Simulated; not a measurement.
The relaxed structure here is a generated cell of Zn: the first start was made by placing the elements on the sites of a structure type, and the end was not matched to a known phase here, so it may be hypothetical. Known forms of Zn include space group No. 194.

The end point of a relaxation of Zn. Space group Pm-3n (No. 223). Method: r2SCAN (plane waves to 500 eV, PAW, scalar-relativistic).

```xyz
8
Lattice="4.8772 0.0000 0.0000 0.0000 4.8772 0.0000 0.0000 0.0000 4.8772" Properties=species:S:1:pos:R:3 pbc="T T T"
Zn     1.2193     0.0000     2.4386
Zn     3.6579     0.0000     2.4386
Zn     0.0000     2.4386     1.2193
Zn     0.0000     2.4386     3.6579
Zn     2.4386     1.2193     0.0000
Zn     2.4386     3.6579     0.0000
Zn     0.0000     0.0000     0.0000
Zn     2.4386     2.4386     2.4386
```

For Zn, the volume per atom is 14.50 Å³, the band gap is zero (metallic) and the density of states at the Fermi level is about 0.27 states/eV/atom (0.05 eV Fermi–Dirac broadening, 10×10×10 k-mesh). The shortest distances is Zn–Zn 2.44 Å and the k-mesh is 10×10×10.

Band energies at high-symmetry points (eV from the Fermi level; labels of this space group; no spin-orbit coupling), from −5 eV up to 3.7 eV:

```csv
point,energies
Γ,-3.75 -3.75 -3.75 -3.34 -3.30 -3.30 2.05 2.05 2.68 2.68 2.68
X,-2.56 -2.56 -2.28 -2.28 -1.41 -1.41 -1.22 -1.22
M,-1.72 -0.70 -0.60 -0.60 0.39 0.39 0.47 1.47
R,–
```

No spin polarisation in the result.

The run could not lose the symmetry of its start: the end is stationary, and may be a saddle point rather than a minimum.

All atoms sit on sites fixed by symmetry, so only the cell could relax.
